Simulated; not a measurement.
HfO2:
```cif
data_Hf4O8
_chemical_formula_sum 'Hf4 O8'
_space_group_name_H-M_alt 'P21/c'
_space_group_IT_number 14
_space_group_name_Hall '-P 2ybc'
_cell_length_a 5.11450
_cell_length_b 5.18095
_cell_length_c 5.29603
_cell_angle_alpha 90.000
_cell_angle_beta 99.469
_cell_angle_gamma 90.000
loop_
_atom_site_label
_atom_site_type_symbol
_atom_site_symmetry_multiplicity
_atom_site_Wyckoff_symbol
_atom_site_fract_x
_atom_site_fract_y
_atom_site_fract_z
_atom_site_occupancy
Hf1 Hf 4 e 0.27618 0.04180 0.20822 1
O1 O 4 e 0.06991 0.33348 0.34425 1
O2 O 4 e 0.55202 0.25762 0.02149 1
```

Relaxed at zero pressure with the unnamed program at the r²SCAN level (PAW).

Q: The volume is raised by 3 % and shape and atoms relax at that volume. What pressure results, and how do the axes share the change?

A: -5.9 GPa; a 1.2 %, b 0.5 %, c 1.4 %; the energy rises by 6 meV/atom.

Q: The gap sampled on the k-mesh is 4.59 eV before. And after?

A: 4.60 eV.

Q: Give the new structure.

A: 
Space group P2₁/c (No. 14); a = 5.173 Å, b = 5.206 Å, c = 5.371 Å, α = 90.00°, β = 99.69°, γ = 90.00°

```csv
atom,site,symmetry,x,y,z
Hf,4e,1,0.2748,0.0428,0.2085
O,4e,1,0.0653,0.3244,0.3529
O,4e,1,0.5488,0.2566,0.0260
```

The phase is kept; no other phase was compared at this pressure.

Space group P2_1/c. The cell was relaxed with r²SCAN under the symmetry of its start. The run is not spin-polarised. Scalar-relativistic: spin–orbit coupling is off unless named, which matters more the heavier the elements.

Potentials: the later of the program's two PAW sets.
